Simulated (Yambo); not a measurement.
Material: a free-standing MoSe₂ monolayer (symmetry P-6m2, slab cell 16.3 Å high); a = 3.283 Å, b = 3.283 Å, c = 16.300 Å, α = 90.00°, β = 90.00°, γ = 120.00° (3 atoms in the cell). The layer was cut from Materials Project entry mp-1634 and relaxed with PBE+D3(BJ) in a cell 16.3 Å high, with the Coulomb interaction truncated along z.

With PBE (stringent potentials; Quantum ESPRESSO, PseudoDojo norm-conserving, 104 Ry, scalar-relativistic), the gap between the mesh's edge points (K → K) is 1.553 eV.

Q: Estimate the G0W0 gap between the same points from Yambo (6×6×1 Γ-centred k mesh, bands 20 to 122 and a 6 Ry block in the screening, 122 bands in G with the Bruneval-Gonze terminator, plasmon pole fitted at 27.2 eV, slab-truncated Coulomb interaction, stochastic integration of W near q = 0).

A: The correction is 0.697 eV, giving 2.250 eV, 1.4 times the PBE value.  Convergence of the G0W0 settings was not tested. Spin-orbit splittings are left out.
